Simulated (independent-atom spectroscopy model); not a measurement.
Zn₄InGaO₇: photoelectron survey

Material: Zn₄InGaO₇, density 5.786 g/cm³ (from a DFT-relaxed cell). Peak areas are calculated for a homogeneous solid (computed cross sections, dipole angular factors, TPP-2M paths, tabulated binding energies of the elements, no chemical shifts). The TPP-2M gap parameter is set to 0, which shortens the paths if the solid is an insulator. At this photon energy non-dipole terms are ignored and TPP-2M is extrapolated. Listed are full shells bound by more than 14 eV, with kinetic energy above 150 eV and area above 1 % of the strongest (a doublet is listed only if both partners pass the cuts on binding and kinetic energy, and then whole if its stronger partner passes 1 %); Auger lines and the 2s levels of N, O and F are left out, and shallow levels are bands in real solids.

Conditions: photon energy 9251.7 eV, 90° between source and analyser.

```
binding energy (eV)  assignment  relative intensity
               73.5       In 4p                 6.0
               88.6    Zn 3p3/2                 6.2
               91.4    Zn 3p1/2                 3.4
              100.0    Ga 3p3/2                 1.9
              103.5    Ga 3p1/2                 1.0
              122.9       In 4s                 4.2
              139.8       Zn 3s                16.2
              159.5       Ga 3s                 4.6
              443.9    In 3d5/2                 3.9
              451.4    In 3d3/2                 2.9
              532.0        O 1s                17.0
              665.3    In 3p3/2                20.7
              703.2    In 3p1/2                11.8
              827.2       In 3s                19.4
             1021.8    Zn 2p3/2                44.1
             1044.9    Zn 2p1/2                24.2
             1116.4    Ga 2p3/2                13.0
             1143.2    Ga 2p1/2                 7.2
             1196.2       Zn 2s               100.0
             1299.0       Ga 2s                27.3
             3730.0    In 2p3/2                91.8
             3938.0    In 2p1/2                51.5
             4238.0       In 2s                63.5
```

Problem. How do the shares of the listed intensity compare with the atomic fractions?

Solution. In: 50.9 % of the intensity, 7.7 % of the atoms; Zn: 35.8 % of the intensity, 30.8 % of the atoms; Ga: 10.2 % of the intensity, 7.7 % of the atoms; O: 3.1 % of the intensity, 53.8 % of the atoms. Subshell cross sections and mean free paths differ from peak to peak.
